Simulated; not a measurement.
A starting guess for TeO₂:

```
CELL_PARAMETERS angstrom
      1.38173     0.79774     5.34986
     -1.38173     0.79774     5.34986
      0.00000    -1.59549     5.34986
ATOMIC_POSITIONS crystal
  Te 0.00000 0.00000 0.00000
  O  0.75230 0.75230 0.75230
  O  0.58100 0.58100 0.58100
```

Question: What pressure and largest force component does PBE (plane waves, PAW) find here?

Answer: 49.9 GPa and 1.94 eV/Å.

Question: Cell and atoms are relaxed under the start's symmetry. What changes?

Answer: The volume grows by 44.4 % and the energy changes by -900 meV/atom; space group R3m. Structure at the end of this first relaxation, on a coarse k-mesh:
```
CELL_PARAMETERS angstrom
      1.65288     0.95429     5.39716
     -1.65288     0.95429     5.39716
      0.00000    -1.90858     5.39716
ATOMIC_POSITIONS crystal
  Te 0.99994 0.99994 0.99994
  O  0.74274 0.74274 0.74274
  O  0.59062 0.59062 0.59062
```

A made-up cell: these elements were put on the sites of a structure type; neither database checked (COD, Materials Project) lists it. COD files the formula under space group No. 19, 61, 92, 136, so this cell is another polymorph or a model. Whether it is the stable phase at ambient conditions was not checked. The PBE relaxation kept the symmetry of its start; whether a distortion lowers the energy is not shown. A crystal of weakly bound layers computed without a dispersion correction: the cell and the soft elastic constants depend strongly on that. Spin–orbit coupling is left out wherever it is not named.

Potentials: the later of the program's two PAW sets.
